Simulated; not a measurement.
Li2HfN2:
```cif
data_HfLi2N2
_chemical_formula_sum 'Li2 Hf1 N2'
_space_group_name_H-M_alt 'P-3m1'
_space_group_IT_number 164
_space_group_name_Hall '-P 3 2"'
_cell_length_a 3.24405
_cell_length_b 3.24405
_cell_length_c 5.42318
_cell_angle_alpha 90.000
_cell_angle_beta 90.000
_cell_angle_gamma 120.000
loop_
_atom_site_label
_atom_site_type_symbol
_atom_site_symmetry_multiplicity
_atom_site_Wyckoff_symbol
_atom_site_fract_x
_atom_site_fract_y
_atom_site_fract_z
_atom_site_occupancy
Li1 Li 2 d 0.66667 0.33333 0.38340 1
Hf1 Hf 1 a 0.00000 0.00000 0.00000 1
N1 N 2 d 0.33333 0.66667 0.22157 1
```

Relaxed at zero pressure with the unnamed program at the r²SCAN level (PAW).

**Question.** The volume is raised by 9 % and shape and atoms relax at that volume. What pressure results, and how do the axes share the change?

**Answer.** -8.3 GPa; a 1.5 %, b 1.5 %, c 5.8 %; the energy rises by 27 meV/atom.

**Question.** The gap sampled on the k-mesh is 2.28 eV before. And after?

**Answer.** 2.28 eV.

**Question.** Give the new structure.

**Answer.** 
Space group P-3m1 (No. 164); a = 3.2921 Å, b = 3.2921 Å, c = 5.7399 Å, α = 90.00°, β = 90.00°, γ = 120.00°

```tsv
atom	site	symmetry	x	y	z
Li	2d	3m.	0.6667	0.3333	0.3689
Hf	1a	-3m.	0.0000	0.0000	0.0000
N	2d	3m.	0.3333	0.6667	0.2105
```

The phase is kept; no other phase was compared at this pressure.

The first step of the workflow began from a Materials Project structure, measured or hypothetical; the Crystallography Open Database copy checked does not list it. Whether it is the stable phase at ambient conditions was not checked. Symmetry was held in the r²SCAN relaxation; whether a distortion lowers the energy is not shown. No spin polarisation was allowed. Scalar-relativistic: spin–orbit coupling is off unless named, which matters more the heavier the elements.

Potentials: the later of the program's two PAW sets.
